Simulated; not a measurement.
Relaxed-ion elastic tensor of TePt (CsCl type, Pm-3m) in GPa (Voigt order), DFT-PBEsol with PAW potentials; density 13.73 g/cm³, 19.51 Å³ per atom.

```json
[
 {"": "1", "1": "149", "2": "148", "3": "148", "4": "0.0", "5": "0.0", "6": "0.0"},
 {"": "2", "1": "148", "2": "149", "3": "148", "4": "0.0", "5": "0.0", "6": "0.0"},
 {"": "3", "1": "148", "2": "148", "3": "149", "4": "0.0", "5": "0.0", "6": "0.0"},
 {"": "4", "1": "0.0", "2": "0.0", "3": "0.0", "4": "43.3", "5": "0.0", "6": "0.0"},
 {"": "5", "1": "0.0", "2": "0.0", "3": "0.0", "4": "0.0", "5": "43.3", "6": "0.0"},
 {"": "6", "1": "0.0", "2": "0.0", "3": "0.0", "4": "0.0", "5": "0.0", "6": "43.3"}
]
```

Is the crystal mechanically stable?

On the edge, within the error: the smallest eigenvalue of C is 0.8 GPa.

Work out the Voigt and Reuss bounds. Is their mean of use?

K_V = 149, K_R = 149; G_V = 26.1, G_R = 1.0 GPa. The bounds lie so far apart that a Hill average or a Debye temperature from it would say little.

The start of the workflow was typed in or built on a structure type; neither database checked (COD, Materials Project) lists it. COD files the formula under space group No. 166, 194. Its standing as an ambient phase is unchecked. The PBEsol relaxation kept the symmetry of its start; its stability against distortions is not shown here. No spin polarisation was allowed. As this level gives no gap, shear constants depend on the k-mesh and smearing (Fermi–Dirac, 0.1 eV here). Spin–orbit coupling is left out wherever it is not named.

Potentials: the earlier of the program's two PAW sets. The files were generated under PBE; for other functionals the program regenerates the frozen cores, and for LDA and PBEsol the local potential too.
